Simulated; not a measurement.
Trial inputs on Sr₂SO

The reference input for the program (plane-wave DFT with PAW):

```yaml
crystal:
  lattice:
    - [4.043237, 0.0, 0.0]
    - [0.0, 4.043237, 0.0]
    - [0.0, 0.0, 5.718]
  atoms:
    - { symbol: Sr, position: [0.0, 0.0, 0.0] }
    - { symbol: Sr, position: [0.5, 0.5, 0.5] }
    - { symbol: S, position: [0.0, 0.0, 0.5] }
    - { symbol: O, position: [0.5, 0.5, 0.0] }
basis:
  ecutwfc: 420
kpoints:
  mp_grid: { grid: [4, 4, 4] }
hamiltonian:
  xc: pbe
scf:
  occupations: { method: gaussian, width: 0.1 }
output:
  forces: true
  stress: true
  eigenvalues: true
```

Command:

```bash
dft run input.yaml --threads 1 --pin off --max-ram 1331MiB --backend cpu --events-out ev --progress --plain --runs-dir out
```

The run converges in 6 SCF iterations on 18 irreducible k-points: pressure -0.18 GPa, gap on the sampled k-points 2.21 eV.

The inputs are trials, many of them unsound on purpose. Their numbers show the effect of the settings and aren't properties of the material. Each trial's input is given as a difference from the reference's; energies are extrapolated to zero smearing where there is one, and pressure is positive in compression.

Trial 1:

```diff
 basis:
+  ecutrho_ratio: 4
 kpoints:
-  mp_grid: { grid: [4, 4, 4] }
+  mp_grid: { kspacing: 1.3 }
 hamiltonian:
+  dispersion: d3bj
 scf:
+  max_iter: 100
```

The run converges in 7 SCF iterations on 3 irreducible k-points: pressure 4.22 GPa, gap on the sampled k-points 1.94 eV.

Trial 2:

```diff
 hamiltonian:
-  xc: pbe
+  xc: optb88
 scf:
+  n_extra_bands: 0
+  max_iter: 100
```

The program refuses the input:

```text
Error: YAML parse error: error: line 16 column 7: hamiltonian.xc: unknown variant `optb88`, expected one of `lda`, `lda-pw`, `pw92`, `pbe`, `pbesol`, `rpbe`, `revpbe`, `blyp`, `pbe0`, `revpbe0`, `b3lyp`, `b3lyp5`, `hse06`, `wpbeh`, `hiss`, `lc_wpbe`, `cam_b3lyp`, `hf`, `r2scan` …
```

Next try, with these keys changed back:

```diff
 hamiltonian:
-  xc: optb88
+  xc: pbe
```

The program refuses the input:

```text
Error: inconsistent input (scf.n_extra_bands, scf.occupations.method): n_bands = 16 leaves no empty band above the 16 bands per channel that the deck's 32 electrons occupy, and the occupations search for the Fermi level (a smearing at a finite width, or tetrahedra): a level found among occupied bands alone can fill a metal as an insulator …
```

Trial 3:

```diff
-kpoints:
-  mp_grid: { grid: [4, 4, 4] }
+kpoints: {}
 hamiltonian:
+  hubbard:
+    sites: [{ species: S, l: p, u_eff: 1.2 }]
+    projectors: ortho-atomic
 scf:
-  occupations: { method: gaussian, width: 0.1 }
+  occupations: { method: tetrahedron_uncorrected }
+  max_iter: 73
```

The program refuses the input:

```text
Error: YAML parse error: error: line 13 column 10: kpoints: type `mp_grid` (a Monkhorst-Pack mesh) or `list` (k-points with their weights)
```

Next try, with these keys changed back:

```diff
-kpoints: {}
+kpoints:
+  mp_grid: { grid: [4, 4, 4] }
```

The run converges in 9 SCF iterations on 18 irreducible k-points: pressure -0.31 GPa, gap on the sampled k-points 2.27 eV. It warns that the printed bands weren't solved further after the SCF. Under a U the state reached may not be the lowest.

Trial 4:

```diff
 kpoints:
-  mp_grid: { grid: [4, 4, 4] }
+  mp_grid: { grid: [5, 5, 1] }
```

The run converges in 8 SCF iterations on 6 irreducible k-points: energy 438 meV per atom above the reference, pressure 5.06 GPa, gap on the sampled k-points 2.03 eV.

Trial 5:

```diff
-basis:
-  ecutwfc: 420
+basis: {}
 hamiltonian:
-  xc: pbe
+  xc: lda
 scf:
+  max_iter: 40
```

The run converges in 6 SCF iterations on 18 irreducible k-points: pressure -4.75 GPa, gap on the sampled k-points 2.14 eV.

Trial 6:

```diff
 kpoints:
-  mp_grid: { grid: [4, 4, 4] }
+  mp_grid: { kspacing: 0.35 }
 output:
-  forces: true
+  forces: false
```

The run converges in 6 SCF iterations on 18 irreducible k-points: energy 1.01 meV per atom below the reference, pressure -0.20 GPa, gap on the sampled k-points 2.21 eV.